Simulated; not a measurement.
B4C:
```xyz
15
Lattice="2.8084 1.6214 4.0200 -2.8084 1.6214 4.0200 0.0000 -3.2428 4.0200" Properties=species:S:1:pos:R:3 pbc="T T T"
B     -1.3955    -0.8057     7.7247
B      1.3955     0.8057     4.3352
B      1.3955    -0.8057     7.7247
B     -1.3955     0.8057     4.3352
B      0.0000     1.6114     7.7247
B      0.0000    -1.6114     4.3352
B     -0.9091    -0.5249    10.6870
B      0.9091     0.5249     1.3729
B      0.9091    -0.5249    10.6870
B     -0.9091     0.5249     1.3729
B      0.0000     1.0498    10.6870
B      0.0000    -1.0498     1.3729
C      0.0000     0.0000     7.3610
C      0.0000     0.0000     4.6989
C      0.0000     0.0000     6.0299
```

Cartesian axes are those of the cell as given.

Problem. Give the high-frequency dielectric tensor and the Born effective charge tensors of the independent atoms from DFPT, DFT-PBEsol with PAW potentials.

Solution. 
ε∞:
```
7.81  0.00  0.00
0.00  7.81  0.00
0.00  0.00  9.53
```
Z* of atom 1 (B), rows: field, columns: displacement, in e:
```
 0.77   0.51  -0.03
 0.51   0.18  -0.01
-0.84  -0.49  -0.18
```
Z* of atom 7 (B), rows: field, columns: displacement, in e:
```
-0.05   0.13   0.06
 0.13  -0.21   0.03
 0.33   0.19   0.03
```
Z* of atom 13 (C), rows: field, columns: displacement, in e:
```
-1.72   0.00   0.00
 0.00  -1.72   0.00
 0.00   0.00  -2.64
```
Z* of atom 15 (C), rows: field, columns: displacement, in e:
```
1.39  0.00  0.00
0.00  1.39  0.00
0.00  0.00  6.18
```

Space group R-3m. The first step of the workflow began from a Materials Project structure, measured or hypothetical; the Crystallography Open Database copy checked does not list it. Its standing as an ambient phase is unchecked. The PBEsol relaxation kept the symmetry of its start; whether a distortion lowers the energy is not shown.

Potentials: the earlier of the program's two PAW sets. The files were generated under PBE; for other functionals the program regenerates the frozen cores, and for LDA and PBEsol the local potential too.
